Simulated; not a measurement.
AlCu (space group C2/m)

```
AlCu
1.0
    5.90996    -2.00618     0.00000
    5.90996     2.00618     0.00000
   -3.86862     0.00000     5.55959
Cu Al
5 5
Cartesian
  0.00000   0.00000   0.00000
  2.12329   0.00000   1.33382
  5.82801   0.00000   4.22577
 -1.69578   0.00000   4.29665
  9.64708   0.00000   1.26294
  3.97565   0.00000   2.77979
  0.05365   0.00000   2.55416
  7.89765   0.00000   3.00543
  0.60911   0.00000   5.52912
  7.34220   0.00000   0.03046
```

The slice is a (001) plane (indices of the conventional cell) through the point (0.623, 0.623, 0.005) (fractional), spanned by u = [1 -1 0] and v = [110] in vectors of this cell: u (4.01 Å) and v (11.82 Å, at 90° to u). It covers one period; positions are fractions (u, v).

Level of theory: LDA (plane waves to 420 eV, PAW, scalar-relativistic). k mesh 12×12×8. These are valence fields of a PAW run, semicore shells included where kept as valence: close to a nucleus they are smooth pseudo fields. AlCu is run without spin polarisation. AlCu was relaxed with its symmetry unable to fall.

Question: Sketch the electrostatic potential energy of an electron, from the cell's mean on this plane as a map.

Answer: 
| v \ u | 0.00 | 0.11 | 0.22 | 0.33 | 0.44 | 0.56 | 0.67 | 0.78 | 0.89 |
|---|---|---|---|---|---|---|---|---|---|
| 0.96 | x | x | x | 5.5 | 3.6 | 3.6 | 5.5 | x | x |
| 0.86 | 4.5 | 5.7 | 5.1 | x | x | x | x | 5.1 | 5.7 |
| 0.75 | x | x | x | 6.6 | 7.8 | 7.8 | 6.6 | x | x |
| 0.64 | 6.7 | 7.7 | 9.1 | 9.0 | 7.9 | 7.9 | 9.0 | 9.1 | 7.7 |
| 0.54 | 7.0 | 7.3 | 4.6 | x | x | x | x | 4.6 | 7.3 |
| 0.43 | x | x | 3.1 | 1.9 | x | x | 1.9 | 3.1 | x |
| 0.32 | x | x | 3.7 | <1.0 | x | x | <1.0 | 3.7 | x |
| 0.21 | 6.6 | 7.1 | 5.1 | x | x | x | x | 5.1 | 7.1 |
| 0.11 | 5.7 | 6.9 | 8.8 | 8.9 | 7.8 | 7.8 | 8.9 | 8.8 | 6.9 |
| 0.00 | x | x | x | 6.6 | 7.9 | 7.9 | 6.6 | x | x |

Values: electrostatic potential energy of an electron, from the cell's mean, in eV. Points within 1 Å of a nucleus are blanked (x), as the pseudised field means little there. Values under 1 eV are set to 1. The zero, the cell's mean, hangs on the PAW cores.
